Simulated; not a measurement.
Data:

ReW:
```yaml
crystal:
  lattice:
    - [2.80322, 0.00000, 0.00000]
    - [0.00000, 2.80322, 0.00000]
    - [0.00000, 0.00000, 3.87914]
  atoms:
    - { symbol: W, position: [0.50000, 0.50000, 0.50000] }
    - { symbol: Re, position: [0.00000, 0.00000, 0.00000] }
```

This is the PBEsol-relaxed structure. x, y and z are the axes in which the lattice vectors are written.

Q: All from the unnamed program at the PBEsol level (PAW), unless another level is named. Estimate the Poisson's ratio.

A: 0.38.

Q: Give the elastic constants (relaxed ions, GPa).

A: C11 = 493, C12 = 211, C13 = 321, C33 = 404, C44 = 137, C66 = 59.3.

Space group P4/mmm (L1₀ or tetragonal B2). The cell is a constructed one: a structure type filled with these elements; neither database checked (COD, Materials Project) lists it. Its standing as an ambient phase is unchecked. Symmetry was held in the PBEsol relaxation; its stability against distortions is not shown here. No spin polarisation was allowed. As this level gives no gap, shear constants depend on the k-mesh and smearing (Fermi–Dirac, 0.1 eV here). Spin–orbit coupling is left out wherever it is not named.

Potentials: the earlier of the program's two PAW sets. The files were generated under PBE; for other functionals the program regenerates the frozen cores, and for LDA and PBEsol the local potential too.
